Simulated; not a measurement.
**Sensitivity of the gradients in KCl with Rb replacing K to the input**

Cell: a supercell of KCl (rock salt type, Fm-3m) built from an entry of the Crystallography Open Database (COD), with all atoms left at the host's positions.

Space group Fm-3m (No. 225); a = 18.8788 Å.

```
site  Wyckoff  site symmetry       x       y       z
  Rb       4a           m-3m  0.0000  0.0000  0.0000
  K2      48h           m.m2  0.1667  0.1667  0.0000
  K5      32f            .3m  0.3333  0.1667  0.1667
 K15      24e           4m.m  0.5000  0.5000  0.3333
Cl28      32f            .3m  0.1667  0.1667  0.1667
Cl30      24e           4m.m  0.5000  0.5000  0.1667
Cl32      48i           m.m2  0.5000  0.3333  0.3333
Cl41       4b           m-3m  0.5000  0.5000  0.5000
```

One atom of each set is listed; the run and its k-mesh use a cell of 54 atoms with edges of 13.35, 13.35, 13.35 Å.

Reference run. The numbers come from a DFT calculation (PBE, plane waves and PAW, scalar-relativistic, 420 eV cutoff, Γ-centred 2×2×2 k-points, Fermi–Dirac smearing 0.01 eV).

Question: The input is changed as follows: `hamiltonian.xc`: pbe → r2scan; `magnetization`: not typed → {spin_polarized: true}. What happens to V_zz (10²¹ V/m²) and η?

Answer: 

```json
{"site": "Rb", "V_zz reference": "0.00", "η reference": "–", "V_zz changed": "0.00", "η changed": "–"}
{"site": "K15", "V_zz reference": "-0.023", "η reference": "0.00", "V_zz changed": "-0.024", "η changed": "0.00"}
{"site": "Cl30", "V_zz reference": "-0.65", "η reference": "0.00", "V_zz changed": "-0.70", "η changed": "0.00"}
```

The largest change of V_zz along a kept axis is on Cl30, from -0.65 to -0.70. In per cent, |V_zz| changes by +9 on Cl (all sites that start above 0.5). Other sites with |V_zz| of 0.02 or less aren't listed. The cutoff that the program takes moves with it, from 420 to 500 eV. SCF iterations: 6 and 9. New warnings: no starting moments, slots ram shed.

On the reference run: The defect repeats with the cell of 54 atoms, so it feels its images: sites between two images don't show the values beside a lone defect, and zeros or small values of η there can come from the images' arrangement. Without spin–orbit coupling (the program notes it for Rb) the gradients can shift by some per cent, and by up to a factor of two, as the program warns. The neighbours have not yet relaxed around the defect (largest force 0.19 eV/Å), so a real crystal will differ.

Cost: of two timed runs behind this (inputs of 54 atoms), the shorter took 57 s of wall time and the longer 2 min, on 4 threads of Arm Neoverse V1. Launch command: `dft run input.yaml --threads 4 --pin off --max-ram 8192MiB --backend cpu --events-out ev --progress --plain --runs-dir out`. The machines were shared, so the times are rough. The program was a development build.
